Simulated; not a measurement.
Task: Free-standing sheets of BN, biphenylene network-type layer and CaSe, square layer are relaxed with r²SCAN+D4 in a plane-wave PAW code, and their levels computed with HSE06. Aligned at the vacuum level, what band offsets and what type of junction result?

Result: BN: VBM -6.23, CBM -1.71 eV; CaSe: VBM -5.43, CBM -2.07 eV. Valence offset 0.80 eV (CaSe higher), conduction offset 0.36 eV (CaSe lower): type I (straddling).

Natural alignment of Kohn–Sham levels: no interface dipole, strain or quasiparticle shift.

All cells were relaxed under the symmetry of their starts (and spin orders); stability against distortions was not tested throughout. Scalar-relativistic: spin–orbit coupling is off unless named, which matters more the heavier the elements. Constructed layers (a layer type filled with these elements): BN, biphenylene network-type layer; CaSe, square layer.

Potentials: the later of the program's two PAW sets.

Edges and masses are those of Kohn–Sham bands, whose gap is no quasiparticle gap.
